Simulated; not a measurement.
ZrN (rock salt)

```xyz
4
Lattice="0.0000 4.5952 4.5952 2.2976 2.2976 4.5952 2.2976 2.2976 0.0000" Properties=species:S:1:pos:R:3 pbc="T T T"
N      0.0000     0.0000     0.0000
N      2.2976     4.5952     2.2976
Zr     2.2976     2.2976     2.2976
Zr     2.2976     4.5952     4.5952
```

The atoms are displaced by Q × the pattern below (from a DFPT mode at X = (0.5, 0.5, 0.0), largest move 1; Q in Å), at fixed cell. (q is in reciprocal vectors of the primitive cell; the cell shown is doubled to hold the pattern.)

| atom | x | y | z |
|---|---|---|---|
| N1 | 0.000 | 0.000 | 0.383 |
| N2 | 0.000 | 0.000 | -0.383 |
| Zr3 | 0.000 | 0.000 | 1.000 |
| Zr4 | 0.000 | 0.000 | -1.000 |

Level of theory: PBE (plane waves to 420 eV, PAW, scalar-relativistic). k mesh 17×17×17 (Γ-centred), Fermi-Dirac smearing 0.05 eV. Energies are smeared free energies. Stress and pressure are positive under compression. With partly filled bands, energies and forces of such displacements shift with the k mesh and the smearing. The PAW data are the program's earlier set. ZrN is run without spin polarisation. ZrN was relaxed with its symmetry unable to fall. The zero of ΔE is the undisplaced structure.

```json
[
 {"Q (Å)": "-0.180", "−dE/dQ from forces (eV/Å)": "6.829", "P (GPa)": "4.5", "ΔE (meV/cell)": "…"},
 {"Q (Å)": "-0.150", "−dE/dQ from forces (eV/Å)": "5.523", "P (GPa)": "3.1", "ΔE (meV/cell)": "406"},
 {"Q (Å)": "-0.120", "−dE/dQ from forces (eV/Å)": "4.360", "P (GPa)": "2.0", "ΔE (meV/cell)": "…"},
 {"Q (Å)": "-0.090", "−dE/dQ from forces (eV/Å)": "3.229", "P (GPa)": "1.1", "ΔE (meV/cell)": "…"},
 {"Q (Å)": "-0.060", "−dE/dQ from forces (eV/Å)": "2.140", "P (GPa)": "0.5", "ΔE (meV/cell)": "64"},
 {"Q (Å)": "-0.030", "−dE/dQ from forces (eV/Å)": "1.067", "P (GPa)": "0.1", "ΔE (meV/cell)": "…"},
 {"Q (Å)": "0.000", "−dE/dQ from forces (eV/Å)": "0.000", "P (GPa)": "0.0", "ΔE (meV/cell)": "0"},
 {"Q (Å)": "0.030", "−dE/dQ from forces (eV/Å)": "-1.067", "P (GPa)": "0.1", "ΔE (meV/cell)": "…"},
 {"Q (Å)": "0.060", "−dE/dQ from forces (eV/Å)": "-2.140", "P (GPa)": "0.5", "ΔE (meV/cell)": "64"},
 {"Q (Å)": "0.090", "−dE/dQ from forces (eV/Å)": "-3.229", "P (GPa)": "1.1", "ΔE (meV/cell)": "…"},
 {"Q (Å)": "0.120", "−dE/dQ from forces (eV/Å)": "-4.360", "P (GPa)": "2.0", "ΔE (meV/cell)": "…"},
 {"Q (Å)": "0.150", "−dE/dQ from forces (eV/Å)": "-5.523", "P (GPa)": "3.1", "ΔE (meV/cell)": "406"},
 {"Q (Å)": "0.180", "−dE/dQ from forces (eV/Å)": "-6.829", "P (GPa)": "4.5", "ΔE (meV/cell)": "…"}
]
```

Question: Complete the blanks.

Answer: 
- -0.180, ΔE (meV/cell): 591
- -0.120, ΔE (meV/cell): 258
- -0.090, ΔE (meV/cell): 145
- -0.030, ΔE (meV/cell): 16
- 0.030, ΔE (meV/cell): 16
- 0.090, ΔE (meV/cell): 145
- 0.120, ΔE (meV/cell): 258
- 0.180, ΔE (meV/cell): 591

(For displaced atoms, the force is minus the slope of the energy, and its curvature is a force constant, which sets phonon frequencies.)
